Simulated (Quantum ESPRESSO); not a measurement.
**Band energies of BeTe**

```
CELL_PARAMETERS angstrom
      3.95085     0.00000     0.00000
     -1.97542     3.42154     0.00000
      0.00000     0.00000     6.51767
ATOMIC_POSITIONS crystal
  Be 0.66667 0.33333 0.50066
  Be 0.33333 0.66667 0.00066
  Te 0.66667 0.33333 0.87434
  Te 0.33333 0.66667 0.37434
```

PBE (pw.x of Quantum ESPRESSO, ONCV potentials, without SOC); path ΓMKΓALHA,LM,KH; energies in eV from the valence-band maximum.

| k (1/Å) | point | band 16 | band 17 | band 18 | band 19 | band 20 | band 21 | band 22 | band 23 |
|---|---|---|---|---|---|---|---|---|---|
| 0.00 | Γ | -1.27 | -1.27 | -0.19 | 0.00 | 0.00 | 2.80 | 3.37 | 3.37 |
| 0.46 |  | -3.74 | -2.63 | -2.16 | -1.01 | -0.70 | 2.64 | 4.13 | 4.25 |
| 0.92 | M | -4.60 | -3.92 | -2.76 | -2.43 | -1.25 | 2.19 | 3.80 | 4.31 |
| 1.05 |  | -4.57 | -3.88 | -3.01 | -2.45 | -1.54 | 2.63 | 3.53 | 4.29 |
| 1.45 | K | -4.47 | -4.47 | -3.07 | -3.07 | -2.98 | 2.27 | 6.08 | 6.08 |
| 1.66 |  | -4.59 | -3.79 | -3.74 | -2.57 | -2.38 | 2.59 | 5.28 | 5.47 |
| 2.19 |  | -2.72 | -2.07 | -1.40 | -0.58 | -0.52 | 3.38 | 3.41 | 3.84 |
| 2.51 | Γ | -1.27 | -1.27 | -0.19 | 0.00 | 0.00 | 2.80 | 3.37 | 3.37 |
| 2.75 |  | -1.49 | -1.12 | -1.12 | -0.24 | -0.24 | 2.92 | 3.62 | 3.62 |
| 2.99 | A | -3.50 | -0.73 | -0.73 | -0.73 | -0.73 | 3.26 | 3.26 | 4.23 |
| 3.30 |  | -3.55 | -1.95 | -1.95 | -1.19 | -1.19 | 3.39 | 3.39 | 4.84 |
| 3.81 |  | -5.39 | -2.17 | -2.17 | -2.10 | -2.10 | 2.51 | 2.51 | 3.52 |
| 3.91 | L | -5.49 | -2.14 | -2.14 | -2.13 | -2.13 | 2.49 | 2.49 | 3.43 |
| 4.33 |  | -5.16 | -3.83 | -3.83 | -1.78 | -1.78 | 3.26 | 3.26 | 4.95 |
| 4.44 | H | -5.11 | -3.98 | -3.98 | -1.76 | -1.76 | 3.29 | 3.29 | 4.84 |
| 4.79 |  | -4.80 | -3.03 | -3.03 | -2.02 | -2.02 | 3.53 | 3.53 | 5.12 |
| 5.23 |  | -3.51 | -1.71 | -1.71 | -1.14 | -1.14 | 3.83 | 3.83 | 4.08 |
| 5.50 | A | -3.50 | -0.73 | -0.73 | -0.73 | -0.73 | 3.26 | 3.26 | 4.23 |
| 5.50 | L | -5.49 | -2.14 | -2.14 | -2.13 | -2.13 | 2.49 | 2.49 | 3.43 |
| 5.60 |  | -5.34 | -2.54 | -2.34 | -1.90 | -1.90 | 2.38 | 2.52 | 3.57 |
| 5.98 | M | -4.60 | -3.92 | -2.76 | -2.43 | -1.25 | 2.19 | 3.80 | 4.31 |
| 5.98 | K | -4.47 | -4.47 | -3.07 | -3.07 | -2.98 | 2.27 | 6.08 | 6.08 |
| 6.46 | H | -5.11 | -3.98 | -3.98 | -1.76 | -1.76 | 3.29 | 3.29 | 4.84 |

The PBE gap is indirect, 2.19 eV, from Γ to M; the smallest direct gap is 2.80 eV.

Spin-orbit coupling is left out, which matters for elements this heavy: edges can move by tenths of an eV.

Geometry relaxed with PBEsol.

This is not the ordinary phase of the substance; no match was found in the copy of COD used, and its stability was not checked.
